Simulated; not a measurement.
Unnamed-code input:

Unnamed-code input:
```yaml
crystal:
  lattice:
    - [3.6106344066, 0.0, 0.0]
    - [0.0, 3.6106344066, 0.0]
    - [0.0, 0.0, 6.2196614642]
  atoms:
    - { symbol: Ni, position: [0.5, 0.5, 0.0] }
    - { symbol: Ni, position: [0.0, 0.0, 0.0] }
    - { symbol: Ge, position: [0.5, 0.0, 0.2439340757] }
    - { symbol: Ge, position: [0.0, 0.5, 0.7560659243] }
    - { symbol: Pd, position: [0.5, 0.0, 0.6397790007] }
    - { symbol: Pd, position: [0.0, 0.5, 0.3602209993] }
kpoints:
  mp_grid: { grid: [11, 11, 7] }
hamiltonian:
  xc: r2scan
  pseudopotentials: { paw: { folder: ./paw }, kind: paw }
scf:
  occupations: { method: gaussian, width: 0.05 }
relax:
  f_tol: 0.01
  max_steps: 60
  cell: { stress_tol: 0.015 }
output: { eigenvalues: true }
```

Output (shortened):

```
Relaxation: its limit of steps is 60 (relax.max_steps)
Pseudopotentials: kind: paw
Pseudopotential: Ni, paw, valence charge 18
Pseudopotential: Ge, paw, valence charge 14
Pseudopotential: Pd, paw, valence charge 18
Functional definition: r2SCAN
Crystal: 6 atoms, lattice volume = 81.084 Å³
Basis set: ecut = 500 eV, 2087 PW (Γ), exchange–correlation on 108×108×192 points (64 copies of the dense FFT grid, shifted against one another)
Bands: 60, of which v1, the nominal top of the filled ones, is band 50 counted from 1 (49 counted from 0)
Symmetry: 16 space group operations
Space group: P4/nmm (ITA 129), of the structure as read, at distance tolerance 4.3e-5 Å
k-points: 84 of 847
PAW frozen core: Ni, regenerated for the run's functional
PAW frozen core: Ge, regenerated for the run's functional
PAW frozen core: Pd, regenerated for the run's functional
Initial density: superposition of atomic densities (chi_scale 0.1, normalization cell, long waves kept (reshape's long-wave potential 0.12 eV rms))
Initial wavefunctions: pseudopotential atomic-orbital guess
Eigensolver: davidson
Functional: x = r2scan, c = r2scan; τ floored in thin density (d = 2e-4 eV/Å³)
all-band conjugate gradients solve this SCF's bands
SCF 1 converged in 15 iterations: F = -34270.552508 eV  dr2 = 7.47e-8
relax step   1: F+E_penalty+E_count = -34270.55250764 eV  Δ(F+E_penalty+E_count) = +0.000e0 eV  max|allowed force component| = 1.107e-2 eV/Å  Δτ_max = 0.0000 Å  P = -0.005 GPa  Ω = 81.084 Å³  (15 SCF iters, dr2 threshold 1.00e-7 eV, accepted)
density extrapolation: transplant  |δρ|_rms = 5.784e-2 e/Å³  SAD shift = 3.612e-3 e/Å³
Crystal: 6 atoms, lattice volume = 81.071 Å³
Initial density: handed on by an earlier stage of this run
Initial wavefunctions: those handed on with the density
SCF 2 converged in 8 iterations: F = -34270.552528 eV  dr2 = 6.99e-10
relax step   2: F+E_penalty+E_count = -34270.55252821 eV  Δ(F+E_penalty+E_count) = -2.057e-5 eV  max|allowed force component| = 3.473e-3 eV/Å  Δτ_max = 0.0005 Å  P = +0.019 GPa  Ω = 81.071 Å³  energy of the carried Pulay correction = +1.227e-5 eV  (8 SCF …
density extrapolation: transplant  |δρ|_rms = 5.785e-2 e/Å³  SAD shift = 1.234e-3 e/Å³
Crystal: 6 atoms, lattice volume = 81.080 Å³
SCF 3 converged in 8 iterations: F = -34270.552521 eV  dr2 = 2.76e-10
relax step   3: F+E_penalty+E_count = -34270.55252121 eV  Δ(F+E_penalty+E_count) = +7.000e-6 eV  max|allowed force component| = 4.481e-5 eV/Å  Δτ_max = 0.0002 Å  P = -0.003 GPa  Ω = 81.080 Å³  energy of the carried Pulay correction = +3.984e-6 eV  (8 SCF …
Crystal: 6 atoms, lattice volume = 81.080 Å³
Initial wavefunctions: pseudopotential atomic-orbital guess (no wavefunctions were taken with the density)
SCF 4 converged in 7 iterations: F = -34270.552516 eV  dr2 = 1.36e-12
relax step   4: F+E_penalty+E_count = -34270.55251637 eV  Δ(F+E_penalty+E_count) = +4.842e-6 eV  max|allowed force component| = 4.684e-5 eV/Å  Δτ_max = 0.0000 Å  P = -0.003 GPa  Ω = 81.080 Å³  stress off target by 7.83e-3 GPa  SCF on the basis re-selected at …
SCF converged after 7 iterations
Stability not checked: this state was not tested for a lower state beside it, because too few of the mixer's solves of this state at the end of the SCF gave a …
Free energy (F): -34270.552516 eV
Harris-Foulkes:  -34270.552516 eV  (|F-HF|=0.00e0)
Internal energy: -34270.550990 eV  (E = F + TS)
E sigma→0 (E₀):  -34270.551753 eV
Entropy (-TS):   -0.001527 eV (-0.254 meV/atom)
Fermi energy:    17.714543 eV
--- Per-component energies (eV) ---
  E_band       = -1129.726126
  E_kinetic    = 1774.549026
  E_local      = -13813.059770  (includes V_loc(G=0)·N_el)
  E_nonlocal   = 955.928848
  E_hartree    = 6757.911600
  E_xc         = -612.548997
  E_vxc        = -842.300506  (∫ρ·V_xc dr)
  E_paw        = -15066.247807  (= ΣΔE_a)
  E_vpaw       = -2778.707471  (= ΣTr[D̂ρ^β])
  E_aug_tail   = 0.001248  (compensation charges beyond the density's cutoff)
  E_vtau       = 58.039197  (kinetic-family band-sum trace: ∫τ·v_τ [+ j·A + Jᵃ·Aᵃ] dr)
  E_ewald      = -14263.409315
  E_core_change = -3.675823  (= ΣΔE_core)
  E_smearing   = -0.001527  (= −TS)
  E_closure    =  0.000000  (closes the sum)
  Σ components = -34270.552516   (vs F -34270.552516, Δ=0.00e0)
--- Forces (eV/Å), atoms counted from 1 ---
  atom   1  Ni     0.00000000     0.00000000     0.00000000
  atom   2  Ni     0.00000000     0.00000000     0.00000000
  atom   3  Ge     0.00000000     0.00000000    -0.00004684
  atom   4  Ge     0.00000000     0.00000000     0.00004684
  atom   5  Pd     0.00000000     0.00000000     0.00000832
  atom   6  Pd     0.00000000     0.00000000    -0.00000832
  max |Σ_I F_I| component: 0.00e0 eV/Å
--- Stress (GPa, compression-positive) ---
       -0.007830       0.000000       0.000000
        0.000000      -0.007830       0.000000
        0.000000       0.000000       0.007478
  P = ⅓ Tr σ = -0.0027 GPa (-0.027 kbar)
  The stress holds the Pulay correction. Without it, at fixed plane waves, as pw.x and ABINIT print it: P = -0.1533 GPa
  The stress includes an estimate of the error left by incomplete SCF convergence (largest component 0.0000 GPa).
--- Band table (eV; the first three rows and the last of 84) ---
  k-point 0: bands = ["-89.4100", "-89.3934", "-69.7784", "-69.7704", "-48.3645", "-48.3645", "-48.3362", "-48.3175", "-48.2792", "-48.2792", "-34.7561", "-34.7236", "-34.6888", "-34.6888", "-34.6516", "-34.6516", "-7.8902", "-7.8842", "-7.8746", "-7.8705", …
  k-point 1: bands = ["-89.4100", "-89.3934", "-69.7784", "-69.7704", "-48.3645", "-48.3645", "-48.3362", "-48.3175", "-48.2792", "-48.2792", "-34.7561", "-34.7236", "-34.6888", "-34.6888", "-34.6516", "-34.6516", "-7.8900", "-7.8844", "-7.8744", "-7.8707", …
  k-point 2: bands = ["-89.4100", "-89.3934", "-69.7784", "-69.7704", "-48.3645", "-48.3645", "-48.3362", "-48.3175", "-48.2792", "-48.2792", "-34.7560", "-34.7237", "-34.6888", "-34.6888", "-34.6516", "-34.6516", "-7.8894", "-7.8849", "-7.8739", "-7.8712", …
  k-point 83: bands = ["-89.4017", "-89.4014", "-69.7738", "-69.7736", "-48.3744", "-48.3727", "-48.3269", "-48.3265", "-48.2733", "-48.2715", "-34.7394", "-34.7384", "-34.7024", "-34.7010", "-34.6553", "-34.6548", "-7.8805", "-7.8804", "-7.8660", "-7.8660", …
  band table: 60 of 60 bands, residual norms ≤ 1.0e-3 eV
--- Relaxed structure (3 steps of the walk, 3 accepted, 1 SCFs on fresh bases) ---
  F+E_penalty+E_count = -34270.55251637 eV   max|allowed force component| = 4.684e-5 eV/Å   (the final SCF, on the basis selected at the relaxed cell)
to start a new deck from the relaxed geometry:
  cell:  # Å, volume = 81.0795 Å³
    - [3.6106174107579907, 0.0, 0.0]
    - [0.0, 3.6106174107579907, 0.0]
    - [0.0, 0.0, 6.219394903974482]
  atoms:
    - { symbol: Ni, position: [0.5, 0.5, 0.0] }
    - { symbol: Ni, position: [0.0, 0.0, 0.0] }
    - { symbol: Ge, position: [0.5, 0.0, 0.24405371030852166] }
    - { symbol: Ge, position: [0.0, 0.5, 0.7559462896914783] }
    - { symbol: Pd, position: [0.5, 0.0, 0.6398675718419702] }
    - { symbol: Pd, position: [0.0, 0.5, 0.3601324281580299] }
```

Cost: around 6 core-minutes (rough) on shared cores.

The first step of the workflow began from a Materials Project structure, measured or hypothetical; the Crystallography Open Database copy checked does not list it. Whether it is the stable phase at ambient conditions was not checked. The cell was relaxed with r²SCAN under the symmetry of its start; whether a distortion lowers the energy is not shown. The run is not spin-polarised. Spin–orbit coupling is left out wherever it is not named.

Potentials: the earlier of the program's two PAW sets. The files were generated under PBE; for other functionals the program regenerates the frozen cores, and for LDA and PBEsol the local potential too.

The unnamed code is a plane-wave DFT program.
